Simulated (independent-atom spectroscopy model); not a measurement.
## GdGe₂: electron backscattering and penetration

Material: GdGe₂, density 7.623 g/cm³ (from a DFT-relaxed cell). Monte Carlo simulation with 6000 electron tracks, free-atom Dirac elastic cross sections and the Joy-Luo stopping power; no straggling, secondaries or channelling.

Beam tilt 30° from the normal.

```csv
beam (keV),backscatter coefficient,mean exit energy / beam energy,depth holding 99 % of tracks (nm),median deposition depth (nm),radius holding 90 % of exits (nm)
5,0.42,0.74,140,40,74
15,0.44,0.75,770,220,430
50,0.44,0.76,5500,1600,3100
```

Run: 2.0 s of CPU time on 1 thread of Intel(R) Xeon(R) Processor @ 2.60GHz (shared host), peak memory 0.87 GiB.
